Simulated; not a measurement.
Data:

GdGe:
```yaml
crystal:
  lattice:
    - [2.14548, -5.43486, 0.00000]
    - [2.14548, 5.43486, 0.00000]
    - [0.00000, 0.00000, 4.00291]
  atoms:
    - { symbol: Gd, position: [0.14104, 0.85896, 0.75000] }
    - { symbol: Gd, position: [0.85896, 0.14104, 0.25000] }
    - { symbol: Ge, position: [0.42008, 0.57992, 0.75000] }
    - { symbol: Ge, position: [0.57992, 0.42008, 0.25000] }
```
The run is spin-polarised.

This is the r²SCAN-relaxed structure.

Q: All from plane-wave PAW r²SCAN, unless another level is named. Give the magnetic order.

A: ferromagnetic.

Space group Cmcm. The workflow started from a Materials Project entry (that database holds measured and hypothetical structures alike); the Crystallography Open Database copy checked does not list it. Whether it is the stable phase at ambient conditions was not checked. The r²SCAN relaxation kept the symmetry of its start; whether a distortion lowers the energy is not shown. Spin order of the final state: ferromagnetic, chosen from 2 collinear starts compared on coarse meshes (ties went to the first, and starts can fall back to one state), not a proven ground state. The 4f shell is in the valence, and the state reached may lie above the lowest one. Other orbital occupations within this spin state were not tried. No Hubbard U is applied. Scalar-relativistic: spin–orbit coupling is off unless named, which matters more the heavier the elements.

Potentials: the later of the program's two PAW sets.
